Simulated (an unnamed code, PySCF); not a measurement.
## What different calculations give for H3As (SMILES [AsH3])

| quantity | value | level | conditions |
|---|---|---|---|
| dipole moment | 0.24 D | CAM-B3LYP/def2-TZVPD, PySCF | [1] |
| dipole moment | 0.34 D | HF/def2-TZVPD, PySCF | [2] |
| dipole moment | 0.28 D | PBE/def2-TZVPD, PySCF | [2] |
| dipole moment | 0.28 D | PBE0/def2-TZVPD, PySCF | [1] |
| highest occupied level | -9.22 eV | CAM-B3LYP/def2-TZVPD, PySCF | [1] |
| highest occupied level | -10.37 eV | HF/def2-TZVPD, PySCF | [2] |
| highest occupied level | -6.72 eV | PBE/def2-TZVPD, PySCF | [2] |
| highest occupied level | -6.79 eV | PBE/def2-TZVPD, PySCF | [1] |
| highest occupied level | -7.90 eV | PBE0/def2-TZVPD, PySCF | [1] |
| mean static polarisability | 35.7 bohr³ | CAM-B3LYP/def2-TZVPD, PySCF | [1] |
| mean static polarisability | 34.6 bohr³ | HF/def2-TZVPD, PySCF | [2] |
| mean static polarisability | 36.6 bohr³ | PBE/def2-TZVPD, PySCF | [1] |
| mean static polarisability | 36.4 bohr³ | PBE/def2-TZVPD, PySCF | [2] |
| mean static polarisability | 35.9 bohr³ | PBE0/def2-TZVPD, PySCF | [1] |
| orbital gap | 9.99 eV | CAM-B3LYP/def2-TZVPD, PySCF | [1] |
| orbital gap | 12.44 eV | HF/def2-TZVPD, PySCF | [2] |
| orbital gap | 6.26 eV | PBE/def2-TZVPD, PySCF | [2] |
| orbital gap | 6.31 eV | PBE/def2-TZVPD, PySCF | [1] |
| orbital gap | 8.07 eV | PBE0/def2-TZVPD, PySCF | [1] |
| atomisation energy | 218.6 kcal/mol | CCSD(T)/CBS(cc-pVQZ,cc-pV5Z) + [CCSDT(Q) - CCSD(T)]/cc-pVQZ + [CCSDTQ - CCSDT(Q)]/cc-pVDZ, the unnamed code | [3] |
| atomisation energy De | 913.5 kJ/mol | CCSD(T)/CBS(cc-pVQZ,cc-pV5Z), the unnamed code | [4] |
| vertical ionisation energy (to the doublet) | 10.44 eV | CCSD(T)/CBS(aug-cc-pVTZ,aug-cc-pVQZ), the unnamed code | [4] |

[1] gas phase, geometry PBE-D3(BJ)/def2-TZVPD. [2] gas phase, geometry B3LYP-D3(BJ)/def2-TZVPD. [3] electronic, to ground-state atoms. No spin-orbit coupling. [4] geometry B3LYP-D3(BJ)/def2-TZVP (unnamed code). Frozen core, no spin-orbit coupling.

Read each number with its level of theory.
